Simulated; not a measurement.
C2H4 on a (111) slab of Si (Fd-3m (No. 227)), 4 planes, outer planes Si (top) and Si (bottom), its top face closed with OH, its bottom face closed with H, 1 a cell of 50.9 Å², relaxed and still whole (its atoms last):

```
CELL_PARAMETERS angstrom
7.66719 0.00000 0.00000
-3.83359 6.63998 0.00000
0.00000 0.00000 25.65684
ATOMIC_POSITIONS crystal
Si 0.66667 0.33333 0.36793
Si 0.66667 0.83333 0.36793
Si 0.16667 0.33333 0.36793
Si 0.16667 0.83333 0.36793
Si 0.50000 0.50000 0.39843
Si 0.50000 0.00000 0.39843
Si 0.00000 0.50000 0.39843
Si 0.00000 0.00000 0.39843
Si 0.00534 0.49680 0.48790
Si 0.99797 0.99259 0.49030
Si 0.50184 0.49753 0.49090
Si 0.50295 0.00061 0.49028
Si 0.83790 0.65657 0.52042
Si 0.83847 0.16703 0.51988
Si 0.33540 0.66631 0.51994
Si 0.33106 0.16225 0.52054
H 0.66579 0.33406 0.30937
H 0.66534 0.83287 0.30937
H 0.16850 0.33031 0.30939
H 0.16756 0.83484 0.30937
O 0.86464 0.63121 0.58473
O 0.85773 0.18131 0.58555
O 0.32531 0.65793 0.58559
O 0.32775 0.15123 0.58628
H 0.78982 0.66494 0.60997
H 0.84275 0.29150 0.59942
H 0.24066 0.70784 0.59975
H 0.23077 0.18274 0.60166
C 0.58313 0.60466 0.67888
C 0.71297 0.80238 0.67589
H 0.60923 0.50672 0.70464
H 0.44729 0.53534 0.65500
H 0.68736 0.89964 0.64975
H 0.85037 0.87384 0.69928
```

Method: DFT PBE+D3(BJ), scalar-relativistic, plane waves, PAW. Plane waves to 420 eV, a k mesh through Γ of 3×3×1 on the computed 34-atom cell and Gaussian smearing (0.05 eV); no spin polarisation. A dipole correction removes the field between periodic images along c.

It binds with 0.32 eV a molecule against the clean slab and the free molecule (no zero-point or thermal terms); its shortest contact is C–H 2.22 Å. Take first-order desorption with no barrier to adsorption, no reaction on the face and an assumed prefactor of 10^13 s⁻¹.

(1) How long does a molecule stay at 473 K?

(2) Where does its peak lie in a desorption experiment heated at 1 K/s?

(3) Is this physisorption or chemisorption?

Results:

(1) τ = ν⁻¹·exp(E/k_BT) with k_BT = 0.0408 eV: E/k_BT = 7.9, so τ ≈ 3×10^-10 s. At about one hit a site a second (10⁻⁶ mbar) the coverage is near τ × 1 s⁻¹, so a layer needs more than atmospheric pressure.

(2) The peak obeys E/(k_B·T_p²) = (ν/β)·exp(−E/k_BT_p). Solving gives T_p ≈ 119 K (E/k_BT_p = 31.3). An error of 0.1 eV in E moves it by about 37 K, and larger molecules have larger prefactors, which lowers it.

(3) The tightest contact, C–H 2.22 Å, is 2.08 times the sum of covalent radii, and deformation and lateral interaction add up to +0.06 eV; about 0.01 e cross the plane between them. This is physisorption.

Wall-clock times, where recorded: PBE+D3(BJ) cell relaxation (2 atoms), 4.2 s on 2 threads; PBE+D3(BJ) single point (3 runs, 6 to 34 atoms), 2.2 to 11 s each on 4 threads; PBE+D3(BJ) relaxation (4 runs, 6 to 34 atoms), 10 s to 4.8 min each on 4 threads. They ran on various AMD EPYC and Arm Neoverse processors. Launch command of the longest: `dft run input.yaml --threads 4 --pin off --max-ram 10240MiB --backend cpu --events-out ev --progress --plain --runs-dir out`. This isn't a like-for-like benchmark. The hosts were shared with other jobs. The program was a development build.
